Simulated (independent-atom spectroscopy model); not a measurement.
# BaCu₉Ge₄: electron backscattering and penetration

Material: BaCu₉Ge₄, density 7.85 g/cm³ (from a DFT-relaxed cell). Monte Carlo simulation with 6000 electron tracks, free-atom Dirac elastic cross sections and the Joy-Luo stopping power; no straggling, secondaries or channelling.

Beam tilt 0° from the normal.

```
beam (keV)  backscatter coefficient  mean exit energy / beam energy  depth holding 99 % of tracks (nm)  median deposition depth (nm)  radius holding 90 % of exits (nm)
         2                     0.33                            0.69                                 34                            10                                 16
         7                     0.31                            0.70                                220                            67                                110
        50                     0.32                            0.69                               5500                          1700                               3200
```

Run: 1.7 s of CPU time on 1 thread of Intel(R) Xeon(R) Processor @ 2.60GHz (shared host), peak memory 0.87 GiB.
